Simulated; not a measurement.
PbO-type CmP

Level of theory: DFT, PBE+U (U_eff = 4 eV on Cm 5f), scalar-relativistic, collinear spin; plane waves to 420 eV with PAW datasets, 6×6×8 k-mesh, Gaussian smearing of 0.05 eV. The datasets are the program's generated set soft_2.

```cif
data_structure
_symmetry_space_group_name_H-M 'P4/nmm:1'
_symmetry_Int_Tables_number 129
_cell_length_a 5.3370
_cell_length_b 5.3370
_cell_length_c 4.1842
_cell_angle_alpha 90.000
_cell_angle_beta 90.000
_cell_angle_gamma 90.000
_cell_volume 119.18
loop_
_atom_site_label
_atom_site_type_symbol
_atom_site_symmetry_multiplicity
_atom_site_Wyckoff_symbol
_atom_site_fract_x
_atom_site_fract_y
_atom_site_fract_z
_atom_site_occupancy
Cm1 Cm 2 c 0.50000 0.00000 0.23780 1
P1 P 2 a 0.00000 0.00000 0.00000 1
```

This is a trial structure: such lanthanide and actinide compounds mostly take the rock-salt structure.

At this volume the pressure is -4.9 GPa, so the search was stopped short, and this level's equilibrium lies at a smaller volume.

The run used a cell of 4 atoms; the mesh refers to it.

```json
{
  "Volume": "29.80 Å³/atom",
  "Band gap": "zero (metallic)",
  "Bader charges": "Cm 1.49; P -1.49 e",
  "f electrons (orthogonalised atomic orbitals)": "Cm 7.08"
}
```

Fill in the site spin moments (PBE+U).

Cm 6.80; P -0.15 μB.

Fill in the density of states at the Fermi level (PBE+U).

about 0.07 states/(eV·atom) (so small a value isn't resolved on this mesh).

Bader charges against formal ones: Cm +1.49 (+3), P −1.49 (−3). The cations give up 50 % of the formal charge; Bader charges stay under formal ones because the anions' density reaches into the cations' basins, the more so the higher the formal charge and the softer the anion.

Hund's first rule gives Cm³⁺ with 7 f electrons 7 unpaired spins, a spin moment of 7 μB; the run has 6.80 μB on Cm (atomic spheres) and 7.08 f electrons on orthogonalised orbitals. The moment is close to the ion's, so in this run the shell is localised and nearly fully polarised.

Scalar-relativistic only: spin–orbit splittings of the heavy atoms' levels are missing. The run wasn't fully tested for a lower electronic state. Site moments are of spin, integrated over atomic spheres. The moments were started parallel, and the real magnetic order may be another.

Cost: the run behind this (4 atoms in its input, 2 SCF iterations) took 2.6 min (wall time) on 2 threads (processor not recorded). The program was a development build.
